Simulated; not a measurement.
Data:

Mg$_{2}$Si:
```cif
data_Mg8Si4
_chemical_formula_sum 'Si4 Mg8'
_space_group_name_H-M_alt 'Fm-3m'
_space_group_IT_number 225
_space_group_name_Hall '-F 4 2 3'
_cell_length_a 6.33801
_cell_length_b 6.33801
_cell_length_c 6.33801
_cell_angle_alpha 90.000
_cell_angle_beta 90.000
_cell_angle_gamma 90.000
loop_
_atom_site_label
_atom_site_type_symbol
_atom_site_symmetry_multiplicity
_atom_site_Wyckoff_symbol
_atom_site_fract_x
_atom_site_fract_y
_atom_site_fract_z
_atom_site_occupancy
Si1 Si 4 a 0.00000 0.00000 0.00000 1
Mg1 Mg 8 c 0.25000 0.25000 0.25000 1
```
(The calculation used a cell of 3 atoms; values per cell refer to that cell.)

This is the r²SCAN-relaxed structure.

Q: All from r²SCAN (plane waves, PAW), unless another level is named. Give the Bader charges.

A: Si -3.11, Mg +1.56 e.

Q: Predict the static dielectric constant ε0 (ions relaxed, cell fixed).

A: 19.7.

Q: Predict the Born charges (a third of the trace).

A: Si -3.60, Mg +1.80 e.

Symmetry was held in the r²SCAN relaxation; phonons on a q-mesh show no instability.

Potentials: the later of the program's two PAW sets.
